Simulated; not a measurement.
NbN3:
```xyz
4
Lattice="4.1098 0.0000 0.0000 0.0000 4.1098 0.0000 0.0000 0.0000 4.1098" Properties=species:S:1:pos:R:3 pbc="T T T"
Nb     0.0000     0.0000     0.0000
N      0.0000     2.0549     0.0000
N      2.0549     0.0000     0.0000
N      0.0000     0.0000     2.0549
```
The run is spin-polarised; directions of the spins, atom by atom: ↓ ↑ ↑ ↑.

Relaxed with PBE. Special points in fractions of this cell's reciprocal vectors: Γ (0.000, 0.000, 0.000); X (0.000, 0.500, 0.000); M (0.500, 0.500, 0.000); R (0.500, 0.500, 0.500).

### Question
List the band energies nearest the Fermi level at these points for plane-wave PAW PBE.

### Answer
In eV from the Fermi level; about four levels below and three above (degenerate sets whole), none deeper than 8.9 eV; points with the same levels are listed once.

```tsv
k	below	above
Γ ↑	-2.07 -2.07 -2.07 -0.70 -0.70 -0.70	0.05 0.05 0.05
X ↑	-1.57 -1.57 -0.98 -0.10 -0.10	2.18 4.63 4.63
M ↑	-2.25 -2.25 -1.33 -1.33 -0.69	0.38 4.66 4.66
R ↑	-3.96 -3.96 -3.96 -3.90	0.39 0.39 0.39
Γ ↓	-0.87 -0.87 -0.87	1.12 1.12 1.12
X ↓	-1.24 -1.24 -0.40 -0.40 -0.25	0.76 1.30 1.30
M ↓	-3.57 -3.04 -1.18 -1.18	0.14 0.32 0.32
R ↓	-3.28 -2.93 -2.93 -2.93	2.39 2.39 2.39
```

Space group Pm-3m (ReO3 type). The start of the workflow was typed in or built on a structure type; neither database checked (COD, Materials Project) lists it. Its standing as an ambient phase is unchecked. The PBE relaxation kept the cubic symmetry of its start, which this spin order doesn't lower; whether a distortion lowers the energy is not shown. Magnetic state: ferrimagnetic, chosen from 4 collinear starts compared on coarse meshes (ties went to the first, and starts can fall back to one state), not a proven ground state. Its formation energy is positive at this level, so the cell may be metastable or incomplete. No Hubbard U is applied. Spin–orbit coupling is left out wherever it is not named.

Potentials: the later of the program's two PAW sets.
